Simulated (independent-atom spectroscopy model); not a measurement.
Simulated without chemical shifts from Dirac-Slater cross sections, dipole angular factors and TPP-2M paths; analyser transmission is flat. The TPP-2M gap parameter is set to 0, which shortens the paths if the solid is an insulator. Listed are full shells bound by more than 14 eV, with kinetic energy above 150 eV and area above 1 % of the strongest (a doublet is listed only if both partners pass the cuts on binding and kinetic energy, and then whole if its stronger partner passes 1 %); Auger lines and the 2s levels of N, O and F are left out, and shallow levels are bands in real solids. Conditions: photon energy 1253.6 eV, 90° between source and analyser; density 5.131 g/cm³.

Q: Which composition gives this spectrum?

```
binding energy (eV)  relative intensity
               30.5                 4.5
               31.4                62.4
               33.6                49.0
               36.8                 7.9
               45.3                 3.4
               63.5                10.1
               75.6                 3.8
              243.5                78.7
              255.9                52.4
              423.6                36.0
              490.4                13.0
              532.0               100.0
              594.1                11.6
             1070.8                59.8
```

In this model the signal per atom, relative to the largest, is 0.380 for the peak at 1070.8, 1.00 for the peak at 243.5, 0.318 for the peak at 532.0.

A. Na₄WO₅
B. Na₅WO₅
C. Na₂WO₄
D. Na₂W₃O₉

A: C. Assignments: 30.5 Na 2p, 31.4 W 4f7/2, 33.6 W 4f5/2, 36.8 W 5p3/2, 45.3 W 5p1/2, 63.5 Na 2s, 75.6 W 5s, 243.5 W 4d5/2, 255.9 W 4d3/2, 423.6 W 4p3/2, 490.4 W 4p1/2, 532.0 O 1s, 594.1 W 4s, 1070.8 Na 1s. Intensity over signal per atom gives Na 59.8/0.380 ≈ 160, W 78.7/1.00 ≈ 79, O 100.0/0.318 ≈ 310, in the ratio 2 : 1 : 4.
